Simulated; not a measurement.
## Pressure against volume in Ba2In

It was reached by relaxing an invented guess, and it needn't be the stable form of this composition.

Level of theory: DFT PBE, scalar-relativistic, plane waves, PAW. Settings of the last relaxation (3-atom cell): 420 eV, 10×10×10 k points, Gaussian smearing of 0.10 eV, no spin polarisation.

```
Ba In
1.0
     0.00000    4.25044    4.25044
     4.25044    0.00000    4.25044
     4.25044    4.25044    0.00000
Ba In
2 1
Direct
  0.25000 0.25000 0.25000
  0.75000 0.75000 0.75000
  0.00000 0.00000 0.00000
```

The cell was set to several volumes, with shape and atoms relaxed at each where symmetry leaves them free. Pressure is positive in compression, and energies count from the lowest row. No row has a gap on its mesh.

| row | V (Å³/atom) | P (GPa) | ΔE (meV/atom) |
| --- | --- | --- | --- |
| 1 | 45.050 | 2.58 | 44.6 |
| 2 | 46.586 | 1.79 | 23.7 |
| 3 | 48.122 | ? | ? |
| 4 | 49.657 | 0.51 | 2.3 |
| 5 | 51.193 | -0.01 | 0.0 |
| 6 | 52.729 | -0.46 | 2.4 |
| 7 | 54.265 | -0.84 | 8.8 |
| 8 | 56.312 | -1.27 | 22.5 |

Task: Find B = −V·ΔP/ΔV from rows 4 and 6 and from rows 1 and 2, and from the two its slope B′ and its value B0 at zero pressure.

Result: Rows 4 and 6 give −(49.657 + 52.729)/2 × (-0.46 − (0.51))/(52.729 − 49.657) = 16.2 GPa at a mean pressure of 0.02 GPa. Rows 1 and 2 give −(45.050 + 46.586)/2 × (1.79 − (2.58))/(46.586 − 45.050) = 23.6 GPa at a mean pressure of 2.19 GPa. So B′ = (23.6 − 16.2)/(2.19 − (0.02)) = 3.41 and B0 = 16.2 − 3.41 × (0.02) = 16.1 GPa. A third-order Birch–Murnaghan fit to all the energies gives B0 = 16.1 GPa and B′ = 3.8.

Task: Estimate the pressure and energy of row 3.

Result: From row 5, V0 = 51.193 × (1 + (-0.01)/16.1) = 51.161 Å³/atom. Murnaghan's form P = (B0/B′)·[(V0/V)^B′ − 1] gives (16.1/3.41) × [(51.161/48.122)^3.41 − 1] = 1.10 GPa; the computed pressure is 1.10 GPa, so the estimate is off by 0.00 GPa. The work of compression from row 4, with the mean of the two pressures, gives ΔE = 2.3 + (1.10 + 0.51)/2 × (49.657 − 48.122)/160.2 × 1000 = 10.0 meV/atom (1 eV/Å³ = 160.2 GPa); the computed value is 9.9 meV/atom.

All volumes keep the k mesh of the relaxed cell. A structure relaxed within its symmetry needn't be a true minimum.

Wall-clock times with 3 atoms in the input, where recorded: PBE single point (7 runs), 9.6 to 13 s each; PBE cell relaxation, 24 s. They ran on one thread of Intel Xeon Platinum 8259CL (Skylake/Cascade Lake). Launch command: `dft run input.yaml --threads 1 --pin off --max-ram 2048MiB --backend cpu --events-out ev --progress --plain --runs-dir out`. This isn't a like-for-like benchmark. The hosts were shared, and the program was a development build.
